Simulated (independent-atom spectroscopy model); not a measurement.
# X-ray reflectivity of TaN / VO₂ / SiC

Simulated: specular X-ray reflectivity by Parratt recursion with Névot-Croce roughness and Henke factors; no beam divergence or background; θ is the grazing angle of incidence, not 2θ. Photon energy 8047.8 eV; layers from the top.

| layer | density (g/cm³) | thickness (nm) | roughness of its top (nm) |
| --- | --- | --- | --- |
| TaN | 12.84 | 8.88 | 0.91 |
| VO₂ | 3.91 | 5.61 | 0.52 |
| SiC | 3.21 | substrate | 0.95 |

```
θ (°)  log₁₀ R
  0.1    -0.02
 0.15    -0.02
  0.2    -0.03
 0.25    -0.05
  0.3    -0.08
 0.35    -0.12
  0.4    -0.19
 0.45    -0.33
  0.5    -0.55
 0.55    -0.91
  0.6    -1.46
 0.65    -2.37
  0.7    -2.72
 0.75    -2.19
  0.8    -2.03
 0.85    -2.07
  0.9    -2.23
 0.95    -2.52
    1    -2.97
 1.05    -3.77
  1.1    -5.08
 1.15    -3.77
  1.2    -3.44
 1.25    -3.34
  1.3    -3.37
 1.35    -3.49
  1.4    -3.70
 1.45    -4.02
  1.5    -4.43
 1.55    -4.78
  1.6    -4.70
 1.65    -4.52
  1.7    -4.44
 1.75    -4.45
  1.8    -4.53
 1.85    -4.68
  1.9    -4.87
 1.95    -5.08
    2    -5.26
 2.05    -5.36
```

The reflectivity stays below one half from 0.45° on. Away from its ends the grid shows 3 minima deeper than 0.02 in log₁₀ R, and log₁₀ R is -5.4 at 2.05°.
